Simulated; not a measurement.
SrTe (rock salt, Fm-3m), a = 6.6069 Å, b = 6.6069 Å, c = 6.6069 Å, α = 90.00°, β = 90.00°, γ = 90.00°; the cell used has 2 atoms.

Relaxed with PBEsol.

**Question.** Give the optical modes at the zone centre with their infrared activity from DFPT, the unnamed program at the PBEsol level (PAW).

**Answer.** Transverse frequencies, without the LO–TO term; a row sums one degenerate level.

```csv
ω (cm⁻¹),degeneracy,IR ((D/Å)²/amu),activity,symmetry
119,3,7.64,IR,T1u
```

The PBEsol relaxation kept the symmetry of its start; of distortions, only those at the zone centre were tested. Scalar-relativistic: spin–orbit coupling is off unless named, which matters more the heavier the elements.

Potentials: the later of the program's two PAW sets.
